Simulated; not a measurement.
Sn₂GeTe₃:
```xyz
6
Lattice="4.4073 0.0000 0.0000 -2.2037 3.8169 0.0000 0.0000 0.0000 10.8180" Properties=species:S:1:pos:R:3 pbc="T T T"
Sn     0.0000     2.5446     8.9356
Sn     2.2037     1.2723     1.8824
Ge     0.0000     0.0000     5.4090
Te     0.0000     2.5446     3.7634
Te     2.2037     1.2723     7.0546
Te     0.0000     0.0000     0.0000
```

Relaxed with r²SCAN. Special points in fractions of this cell's reciprocal vectors: Γ (0.000, 0.000, 0.000); M (0.500, 0.000, 0.000); K (0.333, 0.333, 0.000); A (0.000, 0.000, 0.500); L (0.500, 0.000, 0.500); H (0.333, 0.333, 0.500).

Problem. List the band energies nearest the Fermi level at these points for DFT-r²SCAN with spin–orbit coupling with PAW potentials.

Solution. In eV from the Fermi level; about four levels below and three above (degenerate sets whole), none deeper than 8.9 eV; points with the same levels are listed once.

| k | below | above |
|---|---|---|
| Γ | -0.88 -0.88 -0.33 -0.33 | 0.50 0.50 0.80 0.80 |
| M | -1.96 -1.96 -1.78 -1.78 | 1.46 1.46 1.54 1.54 |
| K | -2.34 -2.34 -2.34 -2.34 -2.27 -2.27 | 1.98 1.98 2.09 2.09 |
| A | -1.67 -1.67 -1.10 -1.10 | 0.01 0.01 0.05 0.05 |
| L | -0.01 -0.01 0.00 0.00 | 0.34 0.34 0.39 0.39 |
| H | -0.95 -0.95 -0.94 -0.94 | 0.56 0.56 0.61 0.61 |

Space group P-3m1. The first step of the workflow began from a Materials Project structure, measured or hypothetical; the Crystallography Open Database copy checked does not list it. With Sn and Ge taken as one species the cell has the higher symmetry Fm-3m, so it may be an ordered model of a mixed-site phase. Whether it is the stable phase at ambient conditions was not checked. The r²SCAN relaxation kept the symmetry of its start. At this level the phase is dynamically unstable (imaginary phonons).

Potentials: the later of the program's two PAW sets.
